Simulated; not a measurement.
## Relaxing a structure of BaS2

The start is a generated trial cell of BaS2 in the AFLOW prototype AB2_aP12_1_4a_8a (as in FeS2). A full variable-cell relaxation at zero pressure is run with PBE (plane waves to 420 eV, PAW, scalar-relativistic). The first steps use a coarse 3×3×3 k-mesh.

Initial structure:
```
BaS2
1.0
    7.12872     0.00000     0.00000
    0.00000     7.12872     0.00000
    0.00000     0.00000     7.12872
Ba S
4 8
Direct
  0.00100   0.00200   0.00300
  0.49660   0.00010   0.50360
  0.50010   0.50200   0.00110
  0.99940   0.50130   0.50380
  0.38570   0.38320   0.38400
  0.11490   0.61140   0.88460
  0.88540   0.11570   0.61430
  0.61530   0.88650   0.11410
  0.61510   0.61320   0.61370
  0.88540   0.38180   0.11490
  0.11470   0.88560   0.38410
  0.38570   0.11610   0.88420
```

**Question.** What pressure does the first self-consistent step give?

**Answer.** +3.7 GPa (positive: the cell is compressed).

**Question.** What is the largest force in the starting geometry, and on which atom (counted from 1)?

**Answer.** 2.35 eV/Å, on S9 (atoms numbered as listed).

**Question.** What symmetry does the relaxed structure have?

**Answer.** The space group goes from P1 (No. 1) to Pa-3 (No. 205); the end is AFLOW prototype AB2_cP12_205_a_c (C2, as in FeS2), with 12 atoms in the primitive cell.

**Question.** By how much does the energy per atom fall from start to end?

**Answer.** 0.55 eV/atom.

**Question.** How do the shortest distances between atoms change?

**Answer.** The closest pairs of elements (up to four, under 3.6 Å), start → end: S–S 2.84 → 2.12 Å; Ba–S 2.94 → 3.19 Å.

**Question.** Is the relaxed structure metallic? Give its gap.

**Answer.** 2.19 eV, direct at R (no spin-orbit coupling).

Final values are on a 4×4×4 k-mesh of the relaxed cell. The relaxed cell holds bonded S–S pairs (2.12 Å). No spin polarisation in the result.

The relaxed structure here is a generated cell of BaS2: the first start was made by placing the elements on the sites of a structure type, and the end was not matched to a known phase here, so it may be hypothetical.
